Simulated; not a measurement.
A starting guess for NbRu:

```xyz
6
Lattice="4.8228 0.0000 0.0000 0.0000 2.8091 0.0000 -1.6887 0.0000 6.7473" Properties=species:S:1:pos:R:3 pbc="T T T"
Nb     3.0252     0.0000     2.2592
Nb     0.1089     0.0000     4.4881
Nb     0.0000     0.0000     0.0000
Ru     2.4114     1.4045     0.0000
Ru     0.6744     1.4045     2.2434
Ru     2.4597     1.4045     4.5039
```

Q: What pressure and largest force component does PBEsol (plane waves, PAW) find here?

A: 3.2 GPa and 0.51 eV/Å.

Q: Cell and atoms are relaxed under the start's symmetry. What changes?

A: The volume grows by 1.5 % and the energy changes by -113 meV/atom; space group P2/m. Structure at the end of this first relaxation, on a coarse k-mesh:
```xyz
6
Lattice="4.5582 0.0000 0.0261 0.0000 3.0384 0.0000 -1.5595 0.0000 6.6918" Properties=species:S:1:pos:R:3 pbc="T T T"
Nb     2.6442     0.0000     2.1828
Nb     0.3544     0.0000     4.5351
Nb     0.0000     0.0000     0.0000
Ru     2.2791     1.5192     0.0130
Ru     0.3943     1.5192     2.3351
Ru     2.6044     1.5192     4.3828
```

The start of the workflow was typed in or built on a structure type; neither database checked (COD, Materials Project) lists it. COD files the formula under space group No. 123, 221, so this cell is another polymorph or a model. Whether it is the stable phase at ambient conditions was not checked. Symmetry was held in the PBEsol relaxation; whether a distortion lowers the energy is not shown. The run is not spin-polarised.

Potentials: the earlier of the program's two PAW sets. The files were generated under PBE; for other functionals the program regenerates the frozen cores, and for LDA and PBEsol the local potential too.
